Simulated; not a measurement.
The relaxed structure here is a generated cell of GaCuSe2: the first start was made by placing the elements on the sites of a structure type, and the end was not matched to a known phase here, so it may be hypothetical. Known forms of GaCuSe2 include space group No. 122.

The end point of a relaxation of GaCuSe2. Space group Cmcm (No. 63), AFLOW prototype AB2C_oC16_63_c_2c_c (as in SrCuO2). Level of theory: PBE (plane waves to 420 eV, PAW, scalar-relativistic).

```xyz
8
Lattice="1.8631 -10.4218 0.0000 1.8631 10.4218 0.0000 0.0000 0.0000 4.6408" Properties=species:S:1:pos:R:3 pbc="T T T"
Cu     1.8631    -9.0109     3.4806
Cu     1.8631     9.0109     1.1602
Se     1.8631     9.4536     3.4806
Se     1.8631    -9.4536     1.1602
Se     1.8631    -6.6455     3.4806
Se     1.8631     6.6455     1.1602
Ga     1.8631    -3.8569     3.4806
Ga     1.8631     3.8569     1.1602
```

```yaml
volume_per_atom: 22.53 Å³
density: 5.37 g/cm³
band_gap: no gap (metallic)
Density of states at the Fermi level: about 0.50 states/eV/atom (0.05 eV Fermi–Dirac broadening, 13×13×10 k-mesh)
shortest_distances: Cu–Se 2.36 Å; Ga–Se 2.79 Å; Se–Se 3.02 Å
k-mesh: 13×13×10
```

Band energies at high-symmetry points (eV from the Fermi level; labels of this space group; no spin-orbit coupling), from −5 eV up to 5.0 eV:

```tsv
point	energies
Γ	-4.82 -3.71 -3.60 -3.31 -3.05 -2.95 -2.76 -2.68 -2.66 -2.65 -2.64 -2.63 -2.24 -2.04 -1.31 -1.15 -1.12 -1.04 -0.71 -0.13 0.24 2.90 3.20 4.04 4.75
Y	-4.29 -3.89 -3.73 -3.22 -2.96 -2.87 -2.79 -2.73 -2.70 -2.68 -2.63 -2.35 -2.23 -1.56 -1.54 -1.54 -1.16 -1.04 -0.56 -0.52 0.28 2.60 2.64
C0	-4.96 -4.58 -4.24 -4.19 -3.35 -3.14 -2.83 -2.80 -2.78 -2.74 -2.50 -2.31 -2.21 -2.18 -2.06 -1.74 -1.32 -1.13 -0.86 -0.79 -0.07 0.28 1.40 1.76 2.45 2.54 2.85 3.00 4.65
Σ0	-4.96 -4.58 -4.24 -4.19 -3.35 -3.14 -2.83 -2.80 -2.78 -2.74 -2.50 -2.31 -2.21 -2.18 -2.06 -1.74 -1.32 -1.13 -0.86 -0.79 -0.07 0.28 1.40 1.76 2.45 2.54 2.85 3.00 4.65
Z	-3.81 -3.81 -3.79 -3.79 -3.06 -3.06 -2.68 -2.68 -2.63 -2.63 -2.45 -2.45 -0.44 -0.44 0.15 0.15 0.92 0.92 1.72 1.72 2.75 2.75 3.56 3.56 4.46 4.46
A0	-4.86 -4.86 -4.42 -4.42 -4.01 -4.01 -3.91 -3.91 -3.09 -3.09 -2.74 -2.74 -2.42 -2.42 -2.03 -2.03 -1.88 -1.88 -1.29 -1.29 1.14 1.14 2.45 2.45 4.14 4.14
E0	-4.86 -4.86 -4.42 -4.42 -4.01 -4.01 -3.91 -3.91 -3.09 -3.09 -2.74 -2.74 -2.42 -2.42 -2.03 -2.03 -1.88 -1.88 -1.29 -1.29 1.14 1.14 2.45 2.45 4.14 4.14
T	-4.26 -4.26 -3.06 -3.06 -2.97 -2.97 -2.68 -2.68 -2.62 -2.62 -2.19 -2.19 -0.46 -0.46 0.18 0.18 0.19 0.19 1.34 1.34 3.13 3.13 3.99 3.99 4.39 4.39
```

No spin polarisation in the result.

The run could not lose the symmetry of its start, so the end can be a saddle point.
